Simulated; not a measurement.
Input file:

```yaml
crystal:
  lattice:
    - [3.156663, -5.467262, -7.7e-05]
    - [3.012098, 5.383768, -0.09413]
    - [-0.149555, -0.086236, 9.921138]
  atoms:
    - { symbol: Ta, position: [0.3508243969, 0.1817363179, 0.1302830592] }
    - { symbol: Ta, position: [0.3383357681, 0.1754606242, 0.6276761535] }
    - { symbol: Ta, position: [0.8317195219, 0.1817689814, 0.1303183557] }
    - { symbol: Ta, position: [0.8378734591, 0.1754165209, 0.6277241079] }
    - { symbol: Ta, position: [0.3366301805, 0.6725745004, 0.1249417008] }
    - { symbol: Ta, position: [0.3373940639, 0.6741736898, 0.6276049916] }
    - { symbol: Ta, position: [0.8494995604, 0.6983058668, 0.1226995515] }
    - { symbol: Ta, position: [0.8387409686, 0.6767880982, 0.6285949017] }
    - { symbol: Ta, position: [0.6633905902, 0.3259341262, 0.373195738] }
    - { symbol: Ta, position: [0.6636562045, 0.3265802749, 0.8758682607] }
    - { symbol: Ta, position: [0.1620377201, 0.323286771, 0.37223492] }
    - { symbol: Ta, position: [0.1507871575, 0.3008455651, 0.8780724125] }
    - { symbol: Ta, position: [0.662429407, 0.8246052241, 0.373126907] }
    - { symbol: Ta, position: [0.6494646706, 0.8174045813, 0.8705091644] }
    - { symbol: Ta, position: [0.1629345916, 0.8246783286, 0.3730757348] }
    - { symbol: Ta, position: [0.1685713409, 0.8173674402, 0.8704817962] }
    - { symbol: C, position: [0.5003885582, 4.39919e-05, 0.5003913811] }
    - { symbol: C, position: [0.5001511955, 0.9995750736, 0.0004024787] }
    - { symbol: C, position: [0.0004093376, 4.83901e-05, 0.5003956864] }
    - { symbol: C, position: [0.5004022442, 0.5000565687, 0.5003794027] }
    - { symbol: C, position: [0.5001319851, 0.4995614549, 0.0004124285] }
    - { symbol: C, position: [0.0003873681, 0.5000180222, 0.5003947744] }
    - { symbol: C, position: [0.0001571367, 0.4995642795, 0.0004129441] }
basis:
  ecutwfc: 420
kpoints:
  mp_grid: { grid: [6, 6, 4] }
hamiltonian:
  xc: pbe
scf:
  occupations: { method: gaussian, width: 0.1 }
  n_extra_bands: 11
output:
  forces: true
  stress: true
  eigenvalues: true
  populations: true
  dos:
    method: { smearing: { sigma: 0.1, scheme: gaussian } }
    projected: true
    de: 0.02
```

Command:
```bash
dft run input.yaml --threads 4 --pin off --max-ram 9216MiB --backend cpu --events-out ev --progress --plain --runs-dir out
```

Level of theory: DFT PBE, scalar-relativistic, plane waves, PAW.

Part of what the program printed, abridged (iterations and final results):

```
SCF iter   1: F=—  HF=-160684.385340 eV  |F-HF|=—  |Δ(HF+E_count)|=         —  Δρ=8.00e-3  dr2=2.95e-1  ethr=1.77e-3  ⟨swp⟩=5.4  Hψ=39245  notcnv=0
SCF iter   2: F=—  HF=-160684.331202 eV  |F-HF|=—  |Δ(HF+E_count)|=   5.41e-2  Δρ=3.64e-3  dr2=5.23e-2  ethr=1.25e-4  ⟨swp⟩=2.0  Hψ=14626  notcnv=0
SCF iter   3: F=—  HF=-160684.322699 eV  |F-HF|=—  |Δ(HF+E_count)|=   8.50e-3  Δρ=1.23e-3  dr2=6.38e-3  ethr=2.22e-5  ⟨swp⟩=2.0  Hψ=13184  notcnv=0
SCF iter   4: F=—  HF=-160684.321406 eV  |F-HF|=—  |Δ(HF+E_count)|=   1.29e-3  Δρ=1.70e-4  dr2=1.54e-4  ethr=2.70e-6  ⟨swp⟩=2.0  Hψ=13561  notcnv=0
SCF iter   5: F=—  HF=-160684.321381 eV  |F-HF|=—  |Δ(HF+E_count)|=   2.51e-5  Δρ=5.86e-5  dr2=2.52e-5  ethr=6.52e-8  ⟨swp⟩=2.0  Hψ=13678  notcnv=0
SCF iter   6: F=—  HF=-160684.321281 eV  |F-HF|=—  |Δ(HF+E_count)|=   9.99e-5  Δρ=1.66e-5  dr2=1.35e-6  ethr=1.07e-8  ⟨swp⟩=2.0  Hψ=12869  notcnv=0
SCF iter   7: F=—  HF=-160684.321281 eV  |F-HF|=—  |Δ(HF+E_count)|=   2.28e-7  Δρ=5.06e-6  dr2=1.65e-7  ethr=5.73e-10  ⟨swp⟩=2.0  Hψ=13786  notcnv=0
SCF iter   8: F=-160684.321281 eV  HF=-160684.321281 eV  |F-HF|=6.05e-9  |Δ(HF+E_count)|=   2.09e-8  Δρ=1.31e-6  dr2=8.58e-9  ethr=4.24e-11  ⟨swp⟩=9.3  Hψ=36324  notcnv=0
SCF 1 converged in 8 iterations: F = -160684.321281 eV  dr2 = 8.58e-9
SCF converged after 8 iterations
Free energy (F): -160684.321281 eV
Harris-Foulkes:  -160684.321281 eV  (|F-HF|=6.05e-9)
Internal energy: -160684.269324 eV  (E = F + TS)
E sigma→0 (E₀):  -160684.295302 eV
Entropy (-TS):   -0.051958 eV (-2.259 meV/atom)
Fermi energy:    18.191928 eV
--- Per-component energies (eV) ---
  E_band       = -1640.564452
  E_kinetic    = 6472.921620
  E_local      = -9646.625382  (includes V_loc(G=0)·N_el)
  E_nonlocal   = 410.827036
  E_hartree    = 3332.783292
  E_xc         = -3838.185325
  E_vxc        = -3690.030477  (∫ρ·V_xc dr)
  E_paw        = -135038.137195  (= ΣΔE_a)
  E_vpaw       = -1853.226351  (= ΣTr[D̂ρ^β])
  E_aug_tail   = 0.002434  (compensation charges beyond the density's cutoff)
  E_ewald      = -22377.855804
  E_smearing   = -0.051958  (= −TS)
--- Forces (eV/Å), atoms counted from 1 ---
  atom   1  Ta    -0.02988074    -0.00203931    -0.05072450
  atom   2  Ta    -0.02656513    -0.02977614    -0.12882084
  atom   3  Ta    -0.02170071    -0.02241695    -0.05586038
  atom   4  Ta    -0.03864517    -0.00528692    -0.13551499
  atom   5  Ta    -0.03505711    -0.02340382    -0.10068884
  atom   6  Ta    -0.01395520    -0.01421949    -0.03607137
  atom   7  Ta    -0.00629700    -0.00461128    -0.07785591
  atom   8  Ta     0.00107812    -0.00145319    -0.10470618
  atom   9  Ta     0.01334238     0.01183437     0.03619284
  atom  10  Ta     0.03722805     0.02267662     0.10146473
  atom  11  Ta    -0.00071708     0.00183468     0.10274429
  atom  12  Ta     0.00777069     0.00426798     0.07891271
  atom  13  Ta     0.02959834     0.02991512     0.12803256
  atom  14  Ta     0.03089563     0.00259578     0.05094046
  atom  15  Ta     0.03435683     0.00502659     0.13606335
  atom  16  Ta     0.02345871     0.02321316     0.05519594
  atom  17  C     -0.00044250    -0.00106391     0.00030989
  atom  18  C      0.00077300     0.00076107    -0.00021652
  atom  19  C     -0.00292473     0.00023163    -0.00005194
  atom  20  C     -0.00349251    -0.00146710     0.00253137
  atom  21  C      0.00099243     0.00068593    -0.00048829
  atom  22  C      0.00041940     0.00150210    -0.00095222
  atom  23  C     -0.00023571     0.00119311    -0.00043778
--- Stress (GPa, compression-positive) ---
        0.015347       0.035922       0.137008
        0.035922      -0.015901       0.077751
        0.137008       0.077751      -0.075646
  P = ⅓ Tr σ = -0.0254 GPa (-0.254 kbar)
--- Band table (eV; the first three rows and the last of 76) ---
  k-point 0: bands = ["-49.7100", "-49.6871", "-49.6738", "-49.6696", "-49.6633", "-49.6630", "-49.6434", "-49.6383", "-49.6367", "-49.6275", "-49.5873", "-49.5845", "-49.5103", "-49.5098", "-49.5036", "-49.4966", "-16.6572", "-16.6555", "-16.6421", "-16.6345", "-16.6191", "-16.6007", "-16.5931", "-16.5557", "-16.5400", "-16.4825", "-16.4074", "-16.4051", "-16.3984", "-16.3217", "-16.2788", "-16.2390", "-16.2244", "-16.2234", "-16.2093", "-16.1558", "-16.1408", "-16.1045", "-16.0909", "-16.0739", "-16.0734", "-16.0684", "-16.0605", "-16.0477", "-16.0470", "-16.0243", "-16.0072", "-16.0067", "-15.9888", "-15.9807", "-15.9647", "-15.9633", "-15.9613", "-15.9384", "-15.9326", "-15.9117", "-15.9 ...
  k-point 1: bands = ["-49.7093", "-49.6887", "-49.6738", "-49.6682", "-49.6636", "-49.6633", "-49.6435", "-49.6382", "-49.6367", "-49.6276", "-49.5872", "-49.5846", "-49.5103", "-49.5098", "-49.5036", "-49.4966", "-16.6638", "-16.6495", "-16.6367", "-16.6308", "-16.6003", "-16.5951", "-16.5893", "-16.5428", "-16.5413", "-16.4941", "-16.4282", "-16.4276", "-16.4161", "-16.3712", "-16.2886", "-16.2389", "-16.2159", "-16.2041", "-16.1564", "-16.1417", "-16.1337", "-16.1239", "-16.1048", "-16.0826", "-16.0789", "-16.0667", "-16.0445", "-16.0414", "-16.0382", "-16.0080", "-16.0039", "-15.9993", "-15.9925", "-15.9799", "-15.9780", "-15.9574", "-15.9513", "-15.9389", "-15.9349", "-15.9136", "-15.8 ...
  k-point 2: bands = ["-49.7086", "-49.6903", "-49.6738", "-49.6662", "-49.6649", "-49.6633", "-49.6436", "-49.6380", "-49.6366", "-49.6276", "-49.5870", "-49.5847", "-49.5104", "-49.5097", "-49.5036", "-49.4966", "-16.6689", "-16.6509", "-16.6327", "-16.6129", "-16.5964", "-16.5900", "-16.5646", "-16.5252", "-16.5221", "-16.5130", "-16.4642", "-16.4585", "-16.4360", "-16.4359", "-16.2230", "-16.2057", "-16.1987", "-16.1849", "-16.1772", "-16.1562", "-16.1558", "-16.1401", "-16.1380", "-16.0960", "-16.0924", "-16.0482", "-16.0259", "-16.0184", "-16.0048", "-16.0032", "-15.9999", "-15.9909", "-15.9882", "-15.9771", "-15.9682", "-15.9572", "-15.9450", "-15.9394", "-15.9336", "-15.9222", "-15.8 ...
  k-point 75: bands = ["-49.6912", "-49.6882", "-49.6806", "-49.6736", "-49.6645", "-49.6607", "-49.6440", "-49.6404", "-49.6350", "-49.6324", "-49.5870", "-49.5843", "-49.5116", "-49.5076", "-49.5048", "-49.4993", "-16.5382", "-16.5375", "-16.5074", "-16.5071", "-16.5034", "-16.4995", "-16.4806", "-16.4744", "-16.4407", "-16.4312", "-16.4169", "-16.3840", "-16.2866", "-16.2812", "-16.2601", "-16.2511", "-16.2472", "-16.2452", "-16.2316", "-16.2112", "-16.1985", "-16.1962", "-16.1831", "-16.1750", "-16.1664", "-16.1512", "-16.1404", "-16.1249", "-16.0912", "-16.0894", "-16.0707", "-16.0685", "-16.0248", "-16.0171", "-16.0061", "-15.9996", "-15.9487", "-15.9450", "-15.9332", "-15.9117", "-15. ...
--- Löwdin populations: 23 sites ---
  site symbol q [e]
     0     Ta     12.6245
     1     Ta     12.5204
     2     Ta     12.6246
     3     Ta     12.5205
     4     Ta     12.5238
     5     Ta     12.5214
     6     Ta     12.6343
     7     Ta     12.5423
     8     Ta     12.5212
     9     Ta     12.5238
    10     Ta     12.5420
    11     Ta     12.6345
    12     Ta     12.5204
    13     Ta     12.6247
    14     Ta     12.5205
    15     Ta     12.6247
    16      C      4.7640
    17      C      4.7638
    18      C      4.7640
    19      C      4.7595
    20      C      4.7741
    21      C      4.7595
    22      C      4.7741
  spilling = 0.006854 (of n_electrons = 236.000000)
```

Self-consistency was reached.

The run took 2.9 min on 4 threads of AMD EPYC 7R43 64-Core Processor (Zen 3), with other jobs on the host, peak memory 2.7 GiB.

Spin–orbit coupling is left out, which can shift energies with elements as heavy as these.